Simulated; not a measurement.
## From La₃Hf to La$_{3}$In

```
La Hf
1.0
     5.05739    0.00000    0.00000
     0.00000    5.05739    0.00000
     0.00000    0.00000    5.05739
La Hf
3 1
Direct
  0.00000 0.50000 0.50000
  0.50000 0.00000 0.50000
  0.50000 0.50000 0.00000
  0.00000 0.00000 0.00000
```

Method: PBE, PAW datasets, plane waves to 420 eV, 7×7×7 Γ-centred mesh, fermi-dirac occupations of width 0.138 eV. Spin: none. Single points at fixed atoms.

Now every Hf is replaced by In on the same fractional sites, and the cell goes from 32.34 to 32.08 Å³ an atom (a = 5.044 Å, b = 5.044 Å, c = 5.044 Å, α = 90.00°, β = 90.00°, γ = 90.00°; 7×7×7 Γ-centred mesh, fermi-dirac occupations of width 0.100 eV).

Problem. Give the results for both cells and read them.

Solution. The runs give:

```
                  quantity  La₃Hf  La$_{3}$In
            pressure (GPa)    0.0         0.9
formation energy (eV/atom)  0.194      -0.305
```

Mean Bader charges in e: Hf -0.80 becomes In -1.41; La +0.27 → +0.47. In is more electronegative than Hf (Pauling 1.78 against 1.30); its site ends 0.61 e more negative, though valence and size count here beside electronegativity; the La atoms balance it. Neither shows a clear gap on its mesh. At these unrelaxed cells the formation energy of La$_{3}$In is the lower, by 0.50 eV an atom.

Origins: La3Hf, a known structure type with other elements put in, at an estimated volume; La3In, a database entry at a slightly scaled volume. An invented cell need not be a known compound.

Caveats: atoms and cells are not relaxed; pressure is positive in compression; a dash marks a value that doesn't apply or isn't given.

Of two timed runs behind this (inputs of 4 atoms), the shorter took 21 s of wall time and the longer 34 s, on one thread (processor not recorded). The program was a development build.
